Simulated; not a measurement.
ScOF:
```cif
data_F4O4Sc4
_chemical_formula_sum 'Sc4 F4 O4'
_space_group_name_H-M_alt 'P21'
_space_group_IT_number 4
_space_group_name_Hall 'P 2yb'
_cell_length_a 5.08226
_cell_length_b 5.11747
_cell_length_c 5.27542
_cell_angle_alpha 90.000
_cell_angle_beta 93.626
_cell_angle_gamma 90.000
loop_
_space_group_symop_operation_xyz
  'x, y, z'
  '-x, y+1/2, -z'
loop_
_atom_site_label
_atom_site_type_symbol
_atom_site_symmetry_multiplicity
_atom_site_Wyckoff_symbol
_atom_site_fract_x
_atom_site_fract_y
_atom_site_fract_z
_atom_site_occupancy
Sc1 Sc 2 a 0.25685 0.22060 0.01474 1
Sc2 Sc 2 a 0.28098 0.74631 0.44554 1
F1 F 2 a 0.05998 0.38118 0.37177 1
O1 O 2 a 0.07187 0.89059 0.14152 1
F2 F 2 a 0.44062 0.49340 0.74028 1
O2 O 2 a 0.52825 0.49392 0.24888 1
```

Relaxed at zero pressure with DFT-PBE with PAW potentials.

Q: The volume is lowered by 6 % and shape and atoms relax at that volume. What pressure results, and how do the axes share the change?

A: 10.0 GPa; a -2.1 %, b -2.0 %, c -2.1 %; the energy rises by 20 meV/atom.

Q: The gap sampled on the k-mesh is 4.38 eV before. And after?

A: 4.53 eV.

Q: Give the new structure.

A: 
Space group P2₁ (No. 4); a = 4.975 Å, b = 5.016 Å, c = 5.165 Å, α = 90.00°, β = 93.23°, γ = 90.00°

```
atom  site  symmetry       x       y       z
----  ----  --------  ------  ------  ------
Sc      2a         1  0.2591  0.2265  0.0186
Sc      2a         1  0.2812  0.7499  0.4489
F       2a         1  0.0705  0.3698  0.3762
O       2a         1  0.0760  0.8865  0.1373
F       2a         1  0.4357  0.4966  0.7454
O       2a         1  0.5356  0.4967  0.2529
```

The phase is kept; no other phase was compared at this pressure.

Space group P2_1. The start of the workflow was typed in or built on a structure type; neither database checked (COD, Materials Project) lists it. Its standing as an ambient phase is unchecked. The PBE relaxation kept the symmetry of its start; whether a distortion lowers the energy is not shown. No spin polarisation was allowed.

Potentials: the earlier of the program's two PAW sets.
